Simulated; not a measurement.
**Relaxation: LaCu₂Ge₂**

Run with:

```bash
dft run input.yaml --threads 2 --pin off --max-ram 2560MiB --backend cpu --events-out ev --progress --plain --runs-dir out
```

Input:

```yaml
crystal:
  lattice:
    - [0.0, 4.224999, 0.0]
    - [4.224999, 0.0, 0.0]
    - [2.1125, 2.1125, -5.274085]
  atoms:
    - { symbol: Ge, position: [0.382, 0.382, 0.236] }
    - { symbol: Ge, position: [0.618, 0.618, 0.764] }
    - { symbol: La, position: [0.0, 0.0, 0.0] }
    - { symbol: Cu, position: [0.75, 0.25, 0.5] }
    - { symbol: Cu, position: [0.25, 0.75, 0.5] }
  symmetry: { tolerance: 0.0003 }
kpoints:
  mp_grid: { grid: [7, 7, 7], shift: [0, 0, 0] }
magnetization:
  spin_polarized: false
scf:
  occupations: { method: gaussian, width: 0.2189 }
  lower_state_search: "off"
hamiltonian:
  pseudopotentials: { kind: paw }
  xc: r2scan
basis:
  ecutwfc: 500
  fft_grid_basis: typed
relax:
  max_steps: 40
  cell: { p_target: 0.0 }
output:
  forces: true
  stress: true
  eigenvalues: true
  bader: true
  populations: true
  elf: true
  write_potential: true
  volumetric_format: npy
  dos:
    e_range: [-12, 8]
    de: 0.05
    projected: { site_lists: { Cu: [Cu], Ge: [Ge], La: [La] } }
  write_density: true
checkpoint:
  read: saved_state
```

Origin of the cell: a known structure type with other elements, at an estimated volume, so it need not be a known compound.

The saved state is a converged single point of the same cell.

Output (shortened):

```
SCF iter   1: F=-28135.856018 eV  HF=-28135.856932 eV  Δρ=1.70e-3  dr2=2.42e-3  dr2_τ=2.11e-4
SCF iter   2: F=-28135.856697 eV  HF=-28135.857654 eV  Δρ=1.45e-3  dr2=1.10e-3  dr2_τ=2.52e-5
SCF iter   3: F=-28135.857609 eV  HF=-28135.857574 eV  Δρ=5.73e-4  dr2=3.47e-4  dr2_τ=1.38e-5
SCF iter   4: F=-28135.857782 eV  HF=-28135.857780 eV  Δρ=2.39e-4  dr2=4.47e-5  dr2_τ=5.20e-7
SCF iter   5: F=-28135.857801 eV  HF=-28135.857802 eV  Δρ=5.46e-5  dr2=4.01e-6  dr2_τ=8.64e-8
SCF iter   6: F=-28135.857802 eV  HF=-28135.857802 eV  Δρ=4.61e-5  dr2=2.34e-6  dr2_τ=1.43e-8
SCF iter   7: F=-28135.857802 eV  HF=-28135.857803 eV  Δρ=4.17e-5  dr2=1.39e-6  dr2_τ=1.46e-8
SCF iter   8: F=-28135.857803 eV  HF=-28135.857803 eV  Δρ=5.45e-6  dr2=3.91e-8  dr2_τ=3.96e-10
relax step   1: F+E_penalty+E_count = -28135.857803 eV  Δ(F+E_penalty+E_count) = +0.000e0 eV  max|allowed force component| = 8.884e-1 eV/Å  Δτ_max = 0.0000 Å  P = -3.664 GPa  Ω = 94.146 Å³  ( […]
relax step   2: F+E_penalty+E_count = -28135.970239 eV  Δ(F+E_penalty+E_count) = -1.124e-1 eV  max|allowed force component| = 3.869e-1 eV/Å  Δτ_max = 0.0488 Å  P = -0.789 GPa  Ω = 91.117 Å³ […]
relax step   3: F+E_penalty+E_count = -28135.984480 eV  Δ(F+E_penalty+E_count) = -1.424e-2 eV  max|allowed force component| = 1.625e-2 eV/Å  Δτ_max = 0.0327 Å  P = -0.005 GPa  Ω = 90.471 Å³ […]
relax step   4: F+E_penalty+E_count = -28135.984530 eV  Δ(F+E_penalty+E_count) = -4.938e-5 eV  max|allowed force component| = 1.423e-3 eV/Å  Δτ_max = 0.0007 Å  P = +0.006 GPa  Ω = 90.468 Å³ […]
relax step   5: F+E_penalty+E_count = -28135.983227 eV  Δ(F+E_penalty+E_count) = +1.303e-3 eV  max|allowed force component| = 1.530e-3 eV/Å  Δτ_max = 0.0000 Å  P = -0.005 GPa  Ω = 90.468 Å³  stress off target by 1.19e-2 GPa […]
SCF 5 converged in 8 iterations: F = -28135.983227 eV  dr2 = 1.48e-11
basis re-selected at this cell: Δ(F+E_penalty+E_count) = +1.303e-3 eV, ΔP = -0.012 GPa vs the last step (what re-selecting the basis moved, of the pressure what is left beyond the Pulay corre […]
SCF converged after 8 iterations
Free energy (F): -28135.983227 eV
Harris-Foulkes:  -28135.983227 eV  (|F-HF|=1.09e-11)
Internal energy: -28135.946602 eV  (E = F + TS)
E sigma→0 (E₀):  -28135.964914 eV
Entropy (-TS):   -0.036625 eV (-7.325 meV/atom)
Fermi energy:    13.499848 eV
--- Per-component energies (eV) ---
  E_band       = -1093.292734
  E_kinetic    = 1015.333548
  E_local      = -15470.245249  (includes V_loc(G=0)·N_el)
  E_nonlocal   = 1724.322012
  E_hartree    = 6924.352964
  E_xc         = -439.980464
  E_vxc        = -548.536726  (∫ρ·V_xc dr)
  E_paw        = -12862.308558  (= ΣΔE_a)
  E_vpaw       = -1696.831089  (= ΣTr[D̂ρ^β])
  E_aug_tail   = 0.000341  (compensation charges beyond the density's cutoff)
  E_vtau       = 33.958846  (kinetic-family band-sum trace: ∫τ·v_τ [+ j·A + Jᵃ·Aᵃ] dr)
  E_ewald      = -9024.715963
  E_core_change = -2.705235  (= ΣΔE_core)
  E_smearing   = -0.036625  (= −TS)
  Σ components = -28135.983227   (vs F -28135.983227, Δ=0.00e0)
--- Forces (eV/Å), atoms counted from 1 ---
  atom   1  Ge     0.000000     0.000000    -0.001530
  atom   2  Ge    -0.000000    -0.000000     0.001530
  atom   3  La    -0.000000    -0.000000     0.000000
  atom   4  Cu     0.000000    -0.000000     0.000000
  atom   5  Cu    -0.000000     0.000000     0.000000
  max |Σ_I F_I| component: 5.57e-17 eV/Å
--- Stress (GPa, compression-positive) ---
       -0.001632       0.000000       0.000000
        0.000000      -0.001632       0.000000
        0.000000       0.000000      -0.011871
  P = ⅓ Tr σ = -0.0050 GPa (-0.050 kbar)
--- Relaxed structure (4 steps of the walk, 4 accepted, 1 SCFs on fresh bases) ---
  F+E_penalty+E_count = -28135.983227 eV   max|allowed force component| = 1.530e-3 eV/Å   (the final SCF, on the basis selected at the relaxed cell)
  cell:  # Å, volume = 90.4681 Å³
    - [-4.740e-15, 4.220373, 2.000e-7]
    - [4.220373, -4.740e-15, 2.000e-7]
    - [2.110187, 2.110187, -5.079179]
  atoms:
    - { symbol: Ge, position: [0.374207, 0.374207, 0.251586] }
    - { symbol: Ge, position: [0.625793, 0.625793, 0.748414] }
    - { symbol: La, position: [0.0, 0.0, 0.0] }
    - { symbol: Cu, position: [0.750000, 0.250000, 0.500000] }
    - { symbol: Cu, position: [0.250000, 0.750000, 0.500000] }
--- Löwdin populations: 5 sites ---
  site symbol       q [e]
     0     Ge     14.6222
     1     Ge     14.6222
     2     La     10.8200
     3     Cu     18.3199
     4     Cu     18.3199
  spilling = 0.003842 (of n_electrons = 77.000000)
--- Bader charges: 5 sites ---
  site symbol  charge [e]  shift [e]
     0     Ge     -0.5985     0.0043
     1     Ge     -0.5985     0.0043
     2     La      1.5265     0.0000
     3     Cu     -0.1647     0.0043
     4     Cu     -0.1648     0.0043
  estimated error of the sums over rays = 5.7e-4 e
```

Before:

Space group I4/mmm (No. 139); the run's cell has a = 4.225 Å, b = 4.225 Å, c = 6.061 Å, α = 69.60°, β = 69.60°, γ = 90.00°. Shortest distances: Ge–Ge 2.49 Å, Cu–Ge 2.53 Å, Cu–Cu 2.99 Å, Ge–La 3.24 Å, Cu–La 3.38 Å.

The relaxed structure.

Space group I4/mmm (No. 139); the run's cell has a = 4.220 Å, b = 4.220 Å, c = 5.891 Å, α = 69.01°, β = 69.01°, γ = 90.00°. Shortest distances: Cu–Ge 2.46 Å, Ge–Ge 2.56 Å, Cu–Cu 2.98 Å, Ge–La 3.25 Å, Cu–La 3.30 Å.

```
Free energy lowered by  : 25.1 meV/atom
Volume change           : -3.91 %
Final pressure          : -0.01 GPa
Relaxation steps listed : 5
```

Caveats: no moments, though an odd count or open d shells may carry them; no spin-orbit coupling, though heavy elements are present; the relaxation held the start's symmetry, so the end may be a saddle point; wide smearing.

The run took 2.9 min on 2 threads of Arm Neoverse N1, with other jobs on the host, peak memory 0.73 GiB, from a saved density.
